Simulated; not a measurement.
HfB$_{2}$ (P6/mmm), relaxed and computed with several functionals (plane waves, PAW). Much of their spread follows the volume that each gives.

```tsv
functional	V (Å³/atom)	K_Hill (GPa)
PBE	9.96	?
r²SCAN	9.88	256
PBEsol	9.73	262
LDA	9.51	274
```

Task: Fit a straight line to ln K against ln V and predict the withheld value.

Result: Least squares on the 3 shown rows: ln K = -1.79 × ln V + (9.644), with a scatter well under 1 %. For PBE this gives 252. The run itself gave 249, slightly lower and outside the scatter of the three fitted rows.

All cells were relaxed under the symmetry of their starts (and spin orders); stability against distortions was not tested throughout. Rows with no word on spin ran without spin polarisation. Scalar-relativistic: spin–orbit coupling is off unless named, which matters more the heavier the elements.

Potentials: the later of the program's two PAW sets.

The program is a plane-wave DFT code.
